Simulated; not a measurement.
Input:

Input:
```yaml
crystal:
  lattice:
    - [3.1999998735, 0.0, 0.0]
    - [-1.5999999368, 2.7712811826, 0.0]
    - [0.0, 0.0, 5.0624]
  atoms:
    - { symbol: Hf, position: [0.3333333333, 0.6666666667, 0.75] }
    - { symbol: Hf, position: [0.6666666667, 0.3333333333, 0.25] }
kpoints:
  mp_grid: { grid: [12, 12, 7] }
basis: { xc_grid: 2 }
hamiltonian:
  xc: pbesol
  pseudopotentials: { kind: paw }
scf:
  occupations: { method: gaussian, width: 0.1 }
relax:
  f_tol: 0.02
  max_steps: 150
  cell: {}
output: { eigenvalues: true }
```

Output (shortened):

```
Pseudopotential: Hf, paw, valence charge 26
Functional definition: PBEsol
Crystal: 2 atoms, lattice volume = 44.894 Å³
Basis set: ecut = 420 eV, 881 PW (Γ), exchange–correlation on 48×48×72 points (8 copies of the dense FFT grid, shifted against one another)
Bands: 32, of which v1, the nominal top of the filled ones, is band 26 counted from 1 (25 counted from 0)
Symmetry: 24 space group operations
Space group: P63/mmc (ITA 194), of the structure as read, at distance tolerance 3.6e-5 Å
k-points: 76 of 1008
SCF iter   1: F=—  HF=-31196.031750 eV  |F-HF|=—  |Δ(HF+E_count)|=         —  Δρ=2.98e-3  dr2=1.89e-3  ethr=1.77e-3  ⟨swp⟩=4.4  Hψ=7998  notcnv=0
preconditioner: auto → Kerker (q_TF=auto, 2.796 Å⁻¹)
SCF iter   2: F=—  HF=-31196.032156 eV  |F-HF|=—  |Δ(HF+E_count)|=   4.06e-4  Δρ=1.77e-3  dr2=6.68e-4  ethr=3.63e-6  ⟨swp⟩=2.4  Hψ=4923  notcnv=0
SCF iter   3: F=—  HF=-31196.032346 eV  |F-HF|=—  |Δ(HF+E_count)|=   1.90e-4  Δρ=5.96e-4  dr2=1.35e-4  ethr=1.28e-6  ⟨swp⟩=2.1  Hψ=3665  notcnv=0
SCF iter   4: F=—  HF=-31196.032290 eV  |F-HF|=—  |Δ(HF+E_count)|=   5.62e-5  Δρ=1.65e-4  dr2=9.08e-6  ethr=2.59e-7  ⟨swp⟩=2.0  Hψ=4216  notcnv=0
SCF iter   5: F=—  HF=-31196.032299 eV  |F-HF|=—  |Δ(HF+E_count)|=   9.35e-6  Δρ=3.14e-5  dr2=3.35e-7  ethr=1.75e-8  ⟨swp⟩=2.0  Hψ=4279  notcnv=0
SCF iter   6: F=—  HF=-31196.032299 eV  |F-HF|=—  |Δ(HF+E_count)|=   5.79e-8  Δρ=1.70e-5  dr2=9.54e-8  ethr=1.92e-10  ⟨swp⟩=8.1  Hψ=11805  notcnv=0
SCF iter   7: F=-31196.032299 eV  HF=-31196.032299 eV  |F-HF|=4.69e-9  |Δ(HF+E_count)|=   4.28e-8  Δρ=2.27e-6  dr2=2.41e-9  ethr=1.84e-10  ⟨swp⟩=5.1  Hψ=9518  notcnv=0
SCF 1 converged in 7 iterations: F = -31196.032299 eV  dr2 = 2.41e-9
relax step   1: F+E_penalty+E_count = -31196.03229920 eV  Δ(F+E_penalty+E_count) = +0.000e0 eV  max|allowed force component| = 1.203e-16 eV/Å  Δτ_max = 0.0000 Å  P = -4.009 GPa  Ω = 44.894 Å³  (7 SCF iters, dr2 threshold 1.00e-7 eV, accepted)
Crystal: 2 atoms, lattice volume = 40.976 Å³
Basis set: ecut = 420 eV, 785 PW (Γ), exchange–correlation on 48×48×72 points (8 copies of the dense FFT grid, shifted against one another)
iter 1 solved again at ethr=1.79e-6 eV; its pass at ethr=3.10e-3 eV (dr2=9.33e-4 eV) is discarded
SCF iter   1: F=—  HF=-31196.009422 eV  |F-HF|=—  |Δ(HF+E_count)|=         —  Δρ=2.55e-3  dr2=1.13e-3  ethr=1.79e-6  ⟨swp⟩=2.1  Hψ=13116  notcnv=0
preconditioner: auto → Kerker (q_TF=auto, 2.839 Å⁻¹)
SCF iter   2: F=—  HF=-31196.009103 eV  |F-HF|=—  |Δ(HF+E_count)|=   3.18e-4  Δρ=1.11e-3  dr2=2.53e-4  ethr=1.79e-6  ⟨swp⟩=2.0  Hψ=4403  notcnv=0
SCF iter   3: F=—  HF=-31196.009143 eV  |F-HF|=—  |Δ(HF+E_count)|=   3.94e-5  Δρ=6.47e-4  dr2=9.78e-5  ethr=4.87e-7  ⟨swp⟩=2.0  Hψ=4104  notcnv=0
SCF iter   4: F=—  HF=-31196.009183 eV  |F-HF|=—  |Δ(HF+E_count)|=   4.04e-5  Δρ=2.48e-4  dr2=2.14e-5  ethr=1.88e-7  ⟨swp⟩=2.0  Hψ=4398  notcnv=0
SCF iter   5: F=—  HF=-31196.009172 eV  |F-HF|=—  |Δ(HF+E_count)|=   1.08e-5  Δρ=4.04e-5  dr2=8.21e-7  ethr=4.11e-8  ⟨swp⟩=2.0  Hψ=4399  notcnv=0
SCF iter   6: F=-31196.009172 eV  HF=-31196.009172 eV  |F-HF|=6.55e-8  |Δ(HF+E_count)|=   5.21e-8  Δρ=1.02e-5  dr2=6.47e-8  ethr=3.85e-10  ⟨swp⟩=5.9  Hψ=11235  notcnv=0
SCF 2 converged in 6 iterations: F = -31196.009172 eV  dr2 = 6.47e-8
relax step   2: F+E_penalty+E_count = -31196.00917232 eV  Δ(F+E_penalty+E_count) = +2.313e-2 eV  max|allowed force component| = 1.295e-16 eV/Å  Δτ_max = 0.0000 Å  P = +6.696 GPa  Ω = 40.976 Å³  energy of the carried Pulay correction = +1.114e-3 eV  (6 SCF …
Crystal: 2 atoms, lattice volume = 43.342 Å³
Basis set: ecut = 420 eV, 845 PW (Γ), exchange–correlation on 48×48×72 points (8 copies of the dense FFT grid, shifted against one another)
iter 1 solved again at ethr=6.94e-7 eV; its pass at ethr=3.10e-3 eV (dr2=3.61e-4 eV) is discarded
SCF iter   1: F=—  HF=-31196.054011 eV  |F-HF|=—  |Δ(HF+E_count)|=         —  Δρ=1.59e-3  dr2=4.65e-4  ethr=6.94e-7  ⟨swp⟩=2.2  Hψ=13091  notcnv=0
preconditioner: auto → Kerker (q_TF=auto, 2.812 Å⁻¹)
SCF iter   2: F=—  HF=-31196.053877 eV  |F-HF|=—  |Δ(HF+E_count)|=   1.35e-4  Δρ=6.76e-4  dr2=9.04e-5  ethr=6.94e-7  ⟨swp⟩=2.0  Hψ=4402  notcnv=0
SCF iter   3: F=—  HF=-31196.053899 eV  |F-HF|=—  |Δ(HF+E_count)|=   2.23e-5  Δρ=3.91e-4  dr2=3.44e-5  ethr=1.74e-7  ⟨swp⟩=2.0  Hψ=4104  notcnv=0
SCF iter   4: F=—  HF=-31196.053918 eV  |F-HF|=—  |Δ(HF+E_count)|=   1.85e-5  Δρ=1.49e-4  dr2=8.12e-6  ethr=6.61e-8  ⟨swp⟩=2.0  Hψ=4401  notcnv=0
SCF iter   5: F=—  HF=-31196.053912 eV  |F-HF|=—  |Δ(HF+E_count)|=   5.23e-6  Δρ=2.48e-5  dr2=3.33e-7  ethr=1.56e-8  ⟨swp⟩=2.0  Hψ=4403  notcnv=0
SCF iter   6: F=—  HF=-31196.053915 eV  |F-HF|=—  |Δ(HF+E_count)|=   2.57e-6  Δρ=6.02e-6  dr2=2.43e-8  ethr=6.41e-10  ⟨swp⟩=2.0  Hψ=4405  notcnv=0
SCF iter   7: F=—  HF=-31196.053915 eV  |F-HF|=—  |Δ(HF+E_count)|=   1.24e-8  Δρ=1.32e-6  dr2=8.10e-10  ethr=4.68e-11  ⟨swp⟩=2.0  Hψ=3796  notcnv=0
SCF iter   8: F=—  HF=-31196.053915 eV  |F-HF|=—  |Δ(HF+E_count)|=  8.73e-11  Δρ=2.66e-7  dr2=2.14e-11  ethr=1.00e-12  ⟨swp⟩=6.2  Hψ=13628  notcnv=0
SCF iter   9: F=-31196.053915 eV  HF=-31196.053915 eV  |F-HF|=7.28e-12  |Δ(HF+E_count)|=  7.28e-12  Δρ=3.53e-8  dr2=4.10e-13  ethr=1.00e-12  ⟨swp⟩=5.7  Hψ=11272  notcnv=0
SCF 3 converged in 9 iterations: F = -31196.053915 eV  dr2 = 4.10e-13
relax step   3: F+E_penalty+E_count = -31196.05391483 eV  Δ(F+E_penalty+E_count) = -2.162e-2 eV  max|allowed force component| = 2.498e-16 eV/Å  Δτ_max = 0.0000 Å  P = -0.266 GPa  Ω = 43.342 Å³  energy of the carried Pulay correction = +4.295e-4 eV  (9 SCF iters, accepted)
Crystal: 2 atoms, lattice volume = 43.235 Å³
iter 1 solved again at ethr=1.38e-9 eV; its pass at ethr=3.10e-3 eV (dr2=7.19e-7 eV) is discarded
SCF iter   1: F=—  HF=-31196.054026 eV  |F-HF|=—  |Δ(HF+E_count)|=         —  Δρ=6.75e-5  dr2=8.70e-7  ethr=1.38e-9  ⟨swp⟩=3.1  Hψ=12633  notcnv=0
preconditioner: auto → Kerker (q_TF=auto, 2.814 Å⁻¹)
SCF iter   2: F=—  HF=-31196.054029 eV  |F-HF|=—  |Δ(HF+E_count)|=   3.23e-6  Δρ=3.03e-5  dr2=2.20e-7  ethr=1.38e-9  ⟨swp⟩=2.0  Hψ=4401  notcnv=0
SCF iter   3: F=-31196.054029 eV  HF=-31196.054029 eV  |F-HF|=7.00e-9  |Δ(HF+E_count)|=   3.46e-8  Δρ=1.73e-5  dr2=8.36e-8  ethr=3.73e-10  ⟨swp⟩=4.9  Hψ=9373  notcnv=0
SCF 4 converged in 3 iterations: F = -31196.054029 eV  dr2 = 8.36e-8
relax step   4: F+E_penalty+E_count = -31196.05402939 eV  Δ(F+E_penalty+E_count) = -1.146e-4 eV  max|allowed force component| = 1.214e-16 eV/Å  Δτ_max = 0.0000 Å  P = +0.012 GPa  Ω = 43.235 Å³  energy of the carried Pulay correction = +4.595e-4 eV  (3 SCF …
Crystal: 2 atoms, lattice volume = 43.235 Å³
iter 1 solved again at ethr=4.94e-9 eV; its pass at ethr=3.10e-3 eV (dr2=2.57e-6 eV) is discarded
SCF iter   1: F=—  HF=-31196.053577 eV  |F-HF|=—  |Δ(HF+E_count)|=         —  Δρ=5.20e-5  dr2=2.18e-7  ethr=4.94e-9  ⟨swp⟩=3.8  Hψ=16483  notcnv=0
preconditioner: auto → Kerker (q_TF=auto, 2.814 Å⁻¹)
SCF iter   2: F=—  HF=-31196.053580 eV  |F-HF|=—  |Δ(HF+E_count)|=   2.92e-6  Δρ=3.58e-5  dr2=2.04e-7  ethr=4.20e-10  ⟨swp⟩=3.1  Hψ=5189  notcnv=0
SCF iter   3: F=—  HF=-31196.053580 eV  |F-HF|=—  |Δ(HF+E_count)|=   4.05e-8  Δρ=2.21e-5  dr2=6.47e-8  ethr=3.93e-10  ⟨swp⟩=2.1  Hψ=4074  notcnv=0
SCF iter   4: F=—  HF=-31196.053580 eV  |F-HF|=—  |Δ(HF+E_count)|=   1.90e-8  Δρ=1.90e-6  dr2=1.77e-9  ethr=1.24e-10  ⟨swp⟩=2.0  Hψ=4387  notcnv=0
SCF iter   5: F=—  HF=-31196.053580 eV  |F-HF|=—  |Δ(HF+E_count)|=  7.28e-11  Δρ=7.16e-7  dr2=1.62e-10  ethr=3.40e-12  ⟨swp⟩=2.0  Hψ=4397  notcnv=0
SCF iter   6: F=—  HF=-31196.053580 eV  |F-HF|=—  |Δ(HF+E_count)|=  1.09e-11  Δρ=1.86e-7  dr2=1.81e-11  ethr=1.00e-12  ⟨swp⟩=5.4  Hψ=13751  notcnv=0
SCF iter   7: F=-31196.053580 eV  HF=-31196.053580 eV  |F-HF|=7.28e-12  |Δ(HF+E_count)|=  1.82e-11  Δρ=5.61e-8  dr2=1.49e-12  ethr=1.00e-12  ⟨swp⟩=5.8  Hψ=11466  notcnv=0
SCF 5 converged in 7 iterations: F = -31196.053580 eV  dr2 = 1.49e-12
relax step   5: F+E_penalty+E_count = -31196.05358021 eV  Δ(F+E_penalty+E_count) = +4.492e-4 eV  max|allowed force component| = 1.573e-16 eV/Å  Δτ_max = 0.0000 Å  P = +0.011 GPa  Ω = 43.235 Å³  stress off target by 1.18e-2 GPa  SCF on the basis re-selected at …
basis re-selected at this cell: Δ(F+E_penalty+E_count) = +4.492e-4 eV, ΔP = -0.002 GPa vs the last step
the relaxation is at rest under the 24 symmetry operations that the run kept from its start: a minimum is not shown …
SCF converged after 7 iterations
Free energy (F): -31196.053580 eV
Harris-Foulkes:  -31196.053580 eV  (|F-HF|=7.28e-12)
Internal energy: -31196.045222 eV  (E = F + TS)
E sigma→0 (E₀):  -31196.049401 eV
Entropy (-TS):   -0.008358 eV (-4.179 meV/atom)
Fermi energy:    20.507902 eV
--- Per-component energies (eV) ---
  E_band       = 108.139564
  E_kinetic    = 851.295492
  E_local      = -9971.426260  (includes V_loc(G=0)·N_el)
  E_nonlocal   = -2477.138506
  E_hartree    = 4701.019387
  E_xc         = -596.324528
  E_vxc        = -532.981742  (∫ρ·V_xc dr)
  E_paw        = -13615.296313  (= ΣΔE_a)
  E_vpaw       = 2836.351819  (= ΣTr[D̂ρ^β])
  E_aug_tail   = -0.000003  (compensation charges beyond the density's cutoff)
  E_ewald      = -10090.676674
  E_core_change = 2.502183  (= ΣΔE_core)
  E_smearing   = -0.008358  (= −TS)
  E_closure    =  0.000000  (closes the sum)
  Σ components = -31196.053580   (vs F -31196.053580, Δ=0.00e0)
  [band-id]    e_kinetic+e_local+e_nonlocal+2·e_hartree+e_vxc+e_vpaw+e_augmentation_tail = 108.139575   (vs E_band 108.139564, Δ=1.04e-5)
--- Forces (eV/Å), atoms counted from 1 ---
  atom   1  Hf     0.00000000     0.00000000     0.00000000
  atom   2  Hf     0.00000000     0.00000000     0.00000000
  max |Σ_I F_I| component: 5.55e-17 eV/Å
--- Stress (GPa, compression-positive) ---
        0.011809       0.000000       0.000000
        0.000000       0.011809       0.000000
        0.000000       0.000000       0.008144
  P = ⅓ Tr σ = 0.0106 GPa (0.106 kbar)
--- Band table (eV; the first three rows and the last of 76) ---
  k-point 0: bands = ["-41.2978", "-41.2140", "-10.5107", "-9.6786", "-9.6786", "-9.5348", "-9.5348", "-9.5309", "8.7332", "8.7680", "8.7711", "8.7711", "8.7734", "8.7734", "8.7759", "8.7850", "8.7850", "8.7947", "8.8157", "8.8157", "8.8593", "8.8633", …
  k-point 1: bands = ["-41.2937", "-41.2182", "-10.4655", "-9.6716", "-9.6716", "-9.5832", "-9.5420", "-9.5420", "8.7337", "8.7603", "8.7603", "8.7707", "8.7712", "8.7787", "8.7787", "8.7872", "8.7872", "8.7956", "8.8195", "8.8195", "8.8595", "8.8631", …
  k-point 2: bands = ["-41.2821", "-41.2299", "-10.3373", "-9.7274", "-9.6518", "-9.6518", "-9.5621", "-9.5621", "8.7361", "8.7534", "8.7534", "8.7612", "8.7671", "8.7671", "8.7773", "8.7954", "8.8024", "8.8024", "8.8238", "8.8238", "8.8601", "8.8625", …
  k-point 75: bands = ["-41.2083", "-41.2083", "-10.2780", "-10.2780", "-10.0857", "-10.0157", "-9.6929", "-9.6929", "8.7620", "8.7708", "8.7708", "8.7739", "8.7810", "8.7810", "8.7861", "8.7920", "8.7920", "8.7957", "8.7957", "8.7957", "8.8395", "8.8395", …
--- Relaxed structure (4 steps of the walk, 3 accepted, 1 SCFs on fresh bases) ---
  F+E_penalty+E_count = -31196.05358021 eV   max|allowed force component| = 1.573e-16 eV/Å   (the final SCF, on the basis selected at the relaxed cell)
  cell:  # Å, volume = 43.2352 Å³
    - [3.1599570027754234, 2.8506284944593757e-11, 0.0]
    - [-1.5799785014123988, 2.7366030392557974, 0.0]
    - [0.0, 0.0, 4.999705905220508]
  atoms:
    - { symbol: Hf, position: [0.3333333333333333, 0.6666666666666665, 0.75] }
    - { symbol: Hf, position: [0.6666666666666667, 0.3333333333333333, 0.25] }
```

Cost: around 45 core-seconds (rough) on shared cores.

Space group P6_3/mmc (hcp (Mg type)). The cell was relaxed with PBEsol under the symmetry of its start. No spin polarisation was allowed. Spin–orbit coupling is left out wherever it is not named.

Potentials: the later of the program's two PAW sets.

The program is a plane-wave DFT code.
